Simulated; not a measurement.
NbAu2 on a mismatched substrate

These are results of DFT PBEsol, scalar-relativistic, plane waves, PAW, not measurements. Settings: 420 eV cutoff, 12×12×16 k-mesh, Gaussian smearing of 0.10 eV, no spin polarisation.

Starting point, cell and atoms relaxed:

```
Nb Au
1.0
     4.62174    0.00000    0.00000
    -2.31087    4.00255    0.00000
     0.00000    0.00000    2.72812
Nb Au
1 2
Direct
  0.00000 0.00000 0.00000
  0.33333 0.66667 0.50000
  0.66667 0.33333 0.50000
```

The a-b plane is strained alike in both directions, as on a substrate, while c and the atoms relax within the symmetry that the strain leaves. Stress is positive in compression; energies are free energies at the smearing used, per atom. In a metal the modulus and the response of c depend on the k mesh and the smearing, and in simple metals such as Al they can be off by tens of per cent.

Spin–orbit coupling is left out, which can shift energies with elements as heavy as these.

| strain (%) | c (Å) | σ in plane (GPa) | ΔE (meV/atom) |
| --- | --- | --- | --- |
| -3.0 | 2.7778 | 16.20 | 47.87 |
| -2.0 | 2.7591 | 10.24 | 20.48 |
| -1.0 | 2.7429 | 4.80 | 4.89 |
| +0.0 | 2.7281 | -0.03 | 0.00 |
| +1.0 | 2.7155 | -4.41 | 4.76 |
| +2.0 | 2.7047 | -8.37 | 18.35 |
| +3.0 | 2.6951 | -11.93 | 40.04 |

**Question.** Get the biaxial modulus twice, from the stresses and from the energies of the innermost pair.

**Answer.** From stress: M = −Δσ/Δε = (4.80 − (-4.41)) / 0.020 = 461 GPa. Two in-plane directions each store σε/2, so the energy density is Mε²: M = (mean ΔE)/(V ε²) = 4.82 meV / (16.822 Å³ × 0.010²) × 0.16022 GPa Å³/meV = 459 GPa. The two agree.

**Question.** How well does Mε², with M from the stresses, predict the outermost points?

**Answer.** 43.5 meV predicted against 47.9 computed at -3.0 %; 43.5 meV predicted against 40.0 computed at +3.0 %. Compression costs more than stretching, the usual sign of bonds that stiffen as they shorten.

**Question.** How does c respond, and up to what thickness can a film with 1 % or 2 % misfit stay coherent on a thick substrate?

**Answer.** c answers with ε_c = −0.50 ε. In an isotropic solid that ratio is 2ν/(1 − ν), so ν = r/(2 + r) = 0.20. A film of thickness h stores Mε²h per area, 46.1 mJ/m² per nm at 1 %. The Matthews–Blakeslee balance for pure edge misfit dislocations, h = b/(8πf(1 + ν)) × (ln(h/b) + 1), with b taken as the in-plane vector a = 4.62 Å, solved by iteration, gives 5.3 nm at f = 1 % and 1.8 nm at 2 %. This is an isotropic estimate in which the moduli cancel; the real Burgers vector, glide system, anisotropy and slow kinetics can shift it by a factor of a few, mostly upward.

Wall-clock times with 3 atoms in the input, where recorded: PBEsol single point, 11 s; PBEsol cell relaxation (6 runs), 52 to 69 s each. They ran on one thread (processor not recorded). This isn't a like-for-like benchmark. The program was a development build.
